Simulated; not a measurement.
This run works on a generated trial structure, not on a known crystal.

Input and command of a plane-wave DFT calculation:

```yaml
crystal:
  lattice:
    - [2.04584444, -4.06199798, 0.0]
    - [2.04584444, 4.06199798, 0.0]
    - [0.0, 0.0, 5.48075189]
  atoms:
    - { symbol: Ta, position: [0.0, 0.5, 0.5] }
    - { symbol: Ta, position: [0.5, 0.0, 0.5] }
    - { symbol: Cr, position: [0.0, 0.0, 0.0], spin: 3.0 }
    - { symbol: Cr, position: [0.5, 0.5, 0.82040013], spin: -3.0 }
    - { symbol: Cr, position: [0.5, 0.5, 0.17959987], spin: -3.0 }
    - { symbol: Si, position: [0.5, 0.5, 0.5] }
basis:
  ecutwfc: 420
kpoints:
  mp_grid: { grid: [6, 6, 4] }
hamiltonian:
  xc: pbe
scf:
  occupations: { method: gaussian, width: 0.1 }
  lower_state_search: "off"
output:
  forces: true
  stress: true
  eigenvalues: true
  populations: true
magnetization:
  spin_polarized: true
relax:
  adjacent_minimum: "off"
  f_tol: 0.04
  max_steps: 70
  cell: { stress_tol: 0.4 }
```

```bash
dft run input.yaml --threads 4 --pin off --max-ram 8192MiB --backend cpu --events-out ev --progress --plain --runs-dir out
```

Processor: Intel(R) Xeon(R) Platinum 8259CL CPU @ 2.50GHz (Skylake/Cascade Lake), 4 threads, on a host shared with other jobs.

Question: How long does it run, and how much memory does it take?

Answer: About 2.7 min, peak memory 0.83 GiB. It solves 49 bands at 39 k points (after reduction by symmetry) with about 2549 plane waves (on the last cell), in 220 SCF iterations over 21 ionic steps.
